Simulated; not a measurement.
Ti: Hf on the Ti sites

These are results of DFT PBE, scalar-relativistic, plane waves, PAW, not measurements. Settings: 420 eV cutoff, 8×8×8 k-mesh, Gaussian smearing of 0.10 eV, no spin polarisation.

Reference structure (relaxed):

```
CELL_PARAMETERS angstrom
-4.11204 -2.05602 -2.05602
-2.05602 -4.11204 2.05602
-4.11204 2.05602 2.05602
ATOMIC_POSITIONS crystal
Ti 0.66667 0.66667 0.00000
Ti 0.33333 0.33333 0.00000
Ti 0.00000 0.00000 0.00000
Ti 0.83333 0.33333 0.50000
Ti 0.50000 0.00000 0.50000
Ti 0.16667 0.66667 0.50000
```

Hf takes some of the 6 Ti sites (atoms counted from 1 in the order above); cell and atoms are relaxed within the symmetry of each ordered start. The mixing energy is per mixed site over the two end members in this structure and cell, which needn't be the stable phases, so a gain doesn't show that the mixture is stable. These are small ordered cells, not random alloys.

Spin–orbit coupling is left out, which can shift energies with elements as heavy as these.

End members: Ti at 17.38 Å³/atom and Hf at 22.57 Å³/atom.

Do Ti and Hf mix with a gain or a cost in energy here?

With a cost in all cells computed: 25.9 meV/site at x = 0.333 (sites 1 5), 51.9 meV/site at x = 0.500 (sites 1 2 3), 35.8 meV/site at x = 0.667 (sites 1 2 3 5), 18.3 meV/site at x = 0.833 (sites 1 2 4 5 6).

How well does Vegard's rule hold for the volume?

The excess over the straight line is +0.03 % at x = 0.333, +0.64 % at x = 0.500, +0.31 % at x = 0.667, +0.09 % at x = 0.833.

Cost: 6 runs of about 37 core-minutes in all, on Arm Neoverse V1 (shared hosts).